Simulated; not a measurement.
Name crystals whose computed values (DFT-PBEsol with PAW potentials) fall in these windows: highest Γ mode, no LO–TO term (cm⁻¹) 630 to 850; Θ_D (K) 370 to 530.



```json
[
 {"crystal": "IrO2, rutile", "highest Γ mode, no LO–TO term (cm⁻¹)": "748", "Θ_D (K)": "454"},
 {"crystal": "LiTaO3, P4mm (Ta on 1b, Li on 1a, O on 1b, O on 2c)", "highest Γ mode, no LO–TO term (cm⁻¹)": "692", "Θ_D (K)": "500"},
 {"crystal": "B2Ir, P6_3/mmc (Ir on 2c, B on 4f)", "highest Γ mode, no LO–TO term (cm⁻¹)": "659", "Θ_D (K)": "447"},
 {"crystal": "Zn2SnO4, normal spinel (Sn on tetrahedral sites, Zn on octahedral)", "highest Γ mode, no LO–TO term (cm⁻¹)": "672", "Θ_D (K)": "408"},
 {"crystal": "GaNi3C, anti-perovskite", "highest Γ mode, no LO–TO term (cm⁻¹)": "646", "Θ_D (K)": "452"}
]
```
Others may fit too.

Built on a structure type that need not be the filed one of that space group: Zn2SnO4, spinel; GaNi3C, anti-perovskite. Typed or built starts, not in the databases checked: LiTaO3, P4mm (Ta on 1b, Li on 1a, O on 1b, O on 2c); B2Ir, P6_3/mmc (Ir on 2c, B on 4f). Not the usual ambient phase: LiTaO3, P4mm (Ta on 1b, Li on 1a, O on 1b, O on 2c). Hypothetical site order: Zn2SnO4, normal spinel (the real compound is an inverse spinel, with Zn on the tetrahedral sites and Zn and Sn sharing the octahedral ones). Standing as an ambient phase not checked: GaNi3C, anti-perovskite. Began spin-polarised and lost the moments: GaNi3C, anti-perovskite. All cells were relaxed under the symmetry of their starts (and spin orders); stability against distortions was not tested throughout. Named crystals with no word on spin ran without spin polarisation. Scalar-relativistic: spin–orbit coupling is off unless named, which matters more the heavier the elements.

Potentials: the earlier of the program's two PAW sets. The files were generated under PBE; for other functionals the program regenerates the frozen cores, and for LDA and PBEsol the local potential too.
